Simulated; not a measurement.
In r²SCAN in a plane-wave PAW code, Au$_{2}$S in the cubic phase (Pn-3m; S on 2a, Au on 4c) relaxes to a = 5.279 Å. S has 4 nearest neighbours from 2.29 Å (tetrahedral); Au has 2 nearest neighbours from 2.29 Å (linear). Its formation energy from the elements is -0.11 eV/atom, with no fitted shifts.

It is gapped at this level: 2.44 eV (direct). The valence maximum lies at Γ and the conduction minimum at Γ.

The first step of the workflow began from a Materials Project structure, measured or hypothetical; the Crystallography Open Database files this formula in space group No. 224, but the cells were not matched. Whether it is the stable phase at ambient conditions was not checked. The cell was relaxed with r²SCAN under the symmetry of its start; whether a distortion lowers the energy is not shown. The references are the lowest solids computed at this level, not always the standard phases. Scalar-relativistic: spin–orbit coupling is off unless named, which matters more the heavier the elements.

Potentials: the earlier of the program's two PAW sets. The files were generated under PBE; for other functionals the program regenerates the frozen cores, and for LDA and PBEsol the local potential too.
